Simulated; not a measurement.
# NaGa3: distorted cells

The calculation used an electronic-structure code, DFT PBEsol, scalar-relativistic, plane waves, PAW.

Settings: cutoff 420 eV, Γ-centred mesh 10×10×10 on the computed 4-atom cell, Gaussian smearing of 0.10 eV; no spin polarisation.

Reference cell:

```yaml
crystal:
  lattice:
    - [4.27534, 0.00000, 0.00000]
    - [0.00000, 4.27534, 0.00000]
    - [0.00000, 0.00000, 4.27534]
  atoms:
    - { symbol: Na, position: [0.00000, 0.00000, 0.00000] }
    - { symbol: Ga, position: [0.00000, 0.50000, 0.50000] }
    - { symbol: Ga, position: [0.50000, 0.00000, 0.50000] }
    - { symbol: Ga, position: [0.50000, 0.50000, 0.00000] }
```

Each variant moves atoms of this cell by the vectors given, if any (Å), and then applies a symmetric strain (tensor components, Cartesian axes). The reference cell isn't relaxed at this level. Energies are per atom at zero smearing, counted from the lowest variant. Pressure is positive in compression.

1. strain (xx yy zz yz xz xy, %) -1.62 -1.62 -1.06 0.05 -0.05 1.00; moves: Na1 (0.059, 0.059, 0.000); Ga2 (0.004, -0.087, 0.091); Ga3 (-0.087, 0.004, -0.091); Ga4 (0.023, 0.023, 0.000)
2. strain (xx yy zz yz xz xy, %) 0.38 0.38 0.38 0.00 0.00 0.00
3. strain (xx yy zz yz xz xy, %) 2.92 2.92 2.92 0.00 0.00 0.00
4. strain (xx yy zz yz xz xy, %) -1.52 -1.52 -1.52 0.00 0.00 0.00

Order the variants by energy, lowest first.

4 (0.0 meV/atom), 2 (8.9 meV/atom), 1 (17.6 meV/atom), 3 (40.7 meV/atom).

Order them by pressure, highest first.

1 (0.03 GPa), 4 (-0.22 GPa), 2 (-2.26 GPa), 3 (-4.24 GPa).

Time and hardware: 4 timed runs behind this (PBEsol single point; inputs of 4 atoms) needed 13 s to 1.7 min of wall time each, on one thread (processor not recorded). Launch command: `dft run input.yaml --threads 1 --pin off --max-ram 1331MiB --backend cpu --events-out ev --progress --plain --runs-dir out`. The program was a development build.
